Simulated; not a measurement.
CsBr (CsCl type, Pm-3m) under volume change, DFT-r²SCAN with PAW potentials, scaled uniformly. The k-mesh is 7×7×7 and Γ-centred. It leaves out the zone-boundary points X, M and R, so the true gap can be smaller than the one listed if a band edge lies there.

```json
[
 {"V (Å³/atom)": "36.777", "E − E(relaxed) (meV/atom)": "19.1", "P (GPa)": "1.86", "gap on the k-mesh (eV)": "5.31"},
 {"V (Å³/atom)": "37.990", "E − E(relaxed) (meV/atom)": "___", "P (GPa)": "___", "gap on the k-mesh (eV)": "___"},
 {"V (Å³/atom)": "39.202", "E − E(relaxed) (meV/atom)": "1.9", "P (GPa)": "0.51", "gap on the k-mesh (eV)": "5.32"},
 {"V (Å³/atom)": "40.415", "E − E(relaxed) (meV/atom)": "0.0", "P (GPa)": "0.00", "gap on the k-mesh (eV)": "5.19"},
 {"V (Å³/atom)": "41.627", "E − E(relaxed) (meV/atom)": "___", "P (GPa)": "___", "gap on the k-mesh (eV)": "___"},
 {"V (Å³/atom)": "42.840", "E − E(relaxed) (meV/atom)": "6.2", "P (GPa)": "-0.77", "gap on the k-mesh (eV)": "4.96"},
 {"V (Å³/atom)": "44.052", "E − E(relaxed) (meV/atom)": "13.2", "P (GPa)": "-1.06", "gap on the k-mesh (eV)": "4.85"}
]
```

Complete the blanks.


- 37.990, E − E(relaxed) (meV/atom): 7.9
- 37.990, P (GPa): 1.12
- 37.990, gap on the k-mesh (eV): 5.36
- 41.627, E − E(relaxed) (meV/atom): 1.6
- 41.627, P (GPa): -0.42
- 41.627, gap on the k-mesh (eV): 5.08

What does a third-order Birch–Murnaghan fit give for V₀, B₀ and B′?

V₀ = 40.41 Å³/atom, B₀ = 15.4 GPa, B′ = 5.2.

The cell was relaxed with r²SCAN under the symmetry of its start. Spin–orbit coupling is left out wherever it is not named.

Potentials: the later of the program's two PAW sets.
